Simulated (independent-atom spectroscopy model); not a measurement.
Model calculation of the specular X-ray reflectivity by Parratt recursion with Névot-Croce roughness and Henke factors; no beam divergence or background; θ is the grazing angle of incidence, not 2θ. Photon energy 8047.8 eV (λ = 1.5406 Å).

Task: A film of W lies on Si (density 2.33 g/cm³, roughness 0.15 nm). What thickness, density and surface roughness give this curve?

(θ (°), log₁₀ R): (0.100, -0.02), (0.150, -0.02), (0.200, -0.03), (0.250, -0.06), (0.300, -0.08), (0.350, -0.12), (0.400, -0.17), (0.450, -0.23), (0.500, -0.32), (0.550, -0.44), (0.600, -0.61), (0.650, -0.82), (0.700, -1.10), (0.750, -1.46), (0.800, -1.96), (0.850, -2.80), (0.900, -3.64), (0.950, -2.67), (1.000, -2.33), (1.050, -2.19), (1.100, -2.15), (1.150, -2.18), (1.200, -2.25), (1.250, -2.38), (1.300, -2.55), (1.350, -2.79), (1.400, -3.11), (1.450, -3.57), (1.500, -4.20), (1.550, -4.19), (1.600, -3.73), (1.650, -3.47), (1.700, -3.32), (1.750, -3.26), (1.800, -3.24), (1.850, -3.28), (1.900, -3.35), (1.950, -3.47), (2.000, -3.62), (2.050, -3.81), (2.100, -4.02), (2.150, -4.23), (2.200, -4.35), (2.250, -4.33), (2.300, -4.24), (2.350, -4.15), (2.400, -4.09), (2.450, -4.06), (2.500, -4.06), (2.550, -4.09)

Result: The curve was made with thickness 6.17 nm, density 17.29 g/cm³ and roughness 0.54 nm. In a fit the fringe spacing fixes the thickness, the fringe contrast, and the critical angle where the film's is the higher one, the density, and the decay at high angle the roughness. Three successive clear minima on this grid, from 0.9° to 2.2°, give λ/(2Δsin θ) ≈ 6.8 nm without a refraction correction.
